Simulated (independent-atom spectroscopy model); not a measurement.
Simulated: angle-resolved photoelectron peak ratio of a uniform film on a substrate, with effective attenuation lengths from TPP-2M inelastic mean free paths (nominal band gaps) corrected for elastic scattering by the single-scattering albedo, Dirac-Hartree-Slater cross sections, magic-angle geometry in the dipole approximation. Angles are from the surface normal. Film MoS₂ (4.69 g/cm³) on Si (2.33 g/cm³), photon energy 1486.7 eV, peaks Mo 3p3/2 (film) and Si 2s (substrate).

Attenuation lengths: 1.82 nm for the film peak in the film, 2.16 nm for the substrate peak in the film and 2.75 nm in the substrate.

Task: The model is R = R∞·[1 − exp(−d/(L_f cos θ))]/exp(−d/(L_s cos θ)), with L_f and L_s the lengths of the film and substrate peaks in the film, and R∞ = 1.469 the ratio of the two bulk signals. How thick is the film?

```csv
emission angle (°),film/substrate ratio
0,2.47
10,2.52
20,2.71
30,3.07
40,3.74
45,4.28
50,5.06
55,6.27
```

Result: d = 2.0 nm. At normal emission 1 − exp(−d/L_f) = 0.666 and exp(−d/L_s) = 0.397, which gives R ≈ 2.47.
